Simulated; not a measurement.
ZnTe (zinc blende, space group No. 216), PBE (plane waves, PAW). The conduction-band minimum lies at Γ, with 1 equivalent valley. Second derivatives d²E/dk² of the lowest band at one valley (eV·Å²), along Cartesian directions:

```tsv
direction	d²E/dk²
[100]	98.32
[010]	98.32
[001]	98.16
[110]	98.32
[101]	98.34
[011]	98.42
```

Find the principal effective masses, the density-of-states mass and the conductivity mass.

Off-diagonal terms follow from H_xy = H[110] − (H_xx + H_yy)/2, and m*/mₑ = 7.620 eV·Å² over each eigenvalue: 0.077, 0.078, 0.078. One valley's DOS mass (m₁m₂m₃)^(1/3) = 0.078, conductivity mass 3/(Σ 1/mᵢ) = 0.078 mₑ.

What effective density of states Nc follows at 300 K for parabolic valleys?

Nc = 2.509e19 × 1 × (0.078)^(3/2) ≈ 5.5e17 cm⁻³.

Space group F-43m (zinc blende). Symmetry was held in the PBE relaxation. Point labels and valley counts follow the cell and symmetry of the run, lower than the named group. Scalar-relativistic: spin–orbit coupling is off unless named, which matters more the heavier the elements.

Potentials: the later of the program's two PAW sets.

Edges and masses are those of Kohn–Sham bands, whose gap is no quasiparticle gap.
